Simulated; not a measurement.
Total density of states per atom from plane-wave PAW PBEsol, in 0.25 eV bins, energy from the valence-band maximum:

```
E (eV) | states/eV/atom
    -6.70 |  0.00
    -6.45 | ## 0.05
    -6.20 | ##### 0.12
    -5.95 | ####### 0.18
    -5.70 | ######### 0.23
    -5.45 | ########### 0.29
    -5.20 | ############# 0.37
    -4.95 | ################## 0.51
    -4.70 | ######################## 0.66
    -4.45 | ####################### 0.62
    -4.20 | ####################### 0.63
    -3.95 | ###################### 0.60
    -3.70 | ##################### 0.57
    -3.45 | ################## 0.50
    -3.20 | ################## 0.48
    -2.95 | ################# 0.46
    -2.70 | ################ 0.43
    -2.45 | ################# 0.46
    -2.20 | ################ 0.45
    -1.95 | ################ 0.45
    -1.70 | ################## 0.49
    -1.45 | ################### 0.52
    -1.20 | ####################### 0.62
    -0.95 | ############################# 0.79
    -0.70 | ############################## 0.83
    -0.45 | ################## 0.48
    -0.20 | ######## 0.22
     0.05 |  0.01
     0.30 |  0.00
     0.55 |  0.00
     0.80 |  0.00
     1.05 |  0.00
     1.30 |  0.00
     1.55 |  0.00
     1.80 |  0.00
     2.05 |  0.00
     2.30 |  0.00
     2.55 |  0.00
     2.80 |  0.00
     3.05 |  0.01
     3.30 |  0.01
     3.55 | # 0.02
     3.80 | # 0.02
     4.05 | # 0.03
     4.30 | # 0.03
     4.55 | ## 0.04
     4.80 | ## 0.05
     5.05 | ### 0.09
     5.30 | #### 0.12
     5.55 | ###### 0.16
     5.80 | ####### 0.19
     6.05 | ######## 0.22
     6.30 | ########## 0.27
     6.55 | ############ 0.32
     6.80 | ############### 0.42
     7.05 | ###################### 0.60
     7.30 | ####################### 0.63
```

Problem. Which of these materials gives this?
(A) NbP, CsCl type
(B) IrW, CsCl type
(C) MgO, CsCl type
(D) SiO2, Pbcn (Si on 4c, O on 8d)

Solution. C, MgO, CsCl type. Top 1 eV of the valence band: O 2p 98 %. Bottom 1 eV of the conduction band: Mg 3s 51 %, O 2s 35 %, O 2p 12 %. Projections are on Löwdin-orthogonalised atomic valence shells; empty p or d shells of many metals are not among them.

Space group Pm-3m (CsCl type). This is a known high-pressure phase of the composition, computed here at zero pressure and temperature. Symmetry was held in the PBEsol relaxation. At this level the phase is dynamically unstable (imaginary phonons).

Potentials: the earlier of the program's two PAW sets. The files were generated under PBE; for other functionals the program regenerates the frozen cores, and for LDA and PBEsol the local potential too.
